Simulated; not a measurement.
ZnCu:
```xyz
4
Lattice="0.0000 2.9104 2.9104 2.9104 0.0000 2.9104 2.9104 2.9104 0.0000" Properties=species:S:1:pos:R:3 pbc="T T T"
Cu     0.0000     0.0000     0.0000
Cu     1.4552     1.4552     1.4552
Zn     2.9104     2.9104     2.9104
Zn     4.3655     4.3655     4.3655
```

Relaxed with PBEsol. Special points in fractions of this cell's reciprocal vectors: Γ (0.000, 0.000, 0.000); X (0.500, 0.000, 0.500); U (0.625, 0.250, 0.625); K (0.375, 0.375, 0.750); L (0.500, 0.500, 0.500); W (0.500, 0.250, 0.750).

Task: List the band energies nearest the Fermi level at these points for PBEsol (plane waves, PAW).

Result: In eV from the Fermi level; about four levels below and three above (degenerate sets whole), none deeper than 8.9 eV; points with the same levels are listed once.

```csv
k,below,above
Γ,-2.98 -2.98 -2.98 -2.38 -2.38,4.31 4.31 4.31
X,-2.28 -2.28 -2.03 -2.03,2.08 2.08 12.19 12.19
U,-2.38 -2.28 -2.14 -0.73,2.26 5.50 9.48 9.48
L,-2.69 -2.69 -2.50 -2.50 -2.25,3.06 3.06 3.11 3.11
W,-2.28 -2.28 -2.26 -2.26,5.81 5.81 6.07 6.07
```

Space group Fd-3m. The start of the workflow was typed in or built on a structure type; neither database checked (COD, Materials Project) lists it. It is not the phase usual at ambient conditions (space group No. 221). The PBEsol relaxation kept the symmetry of its start; of distortions, only those at the zone centre were tested. No spin polarisation was allowed.

Potentials: the earlier of the program's two PAW sets. The files were generated under PBE; for other functionals the program regenerates the frozen cores, and for LDA and PBEsol the local potential too.
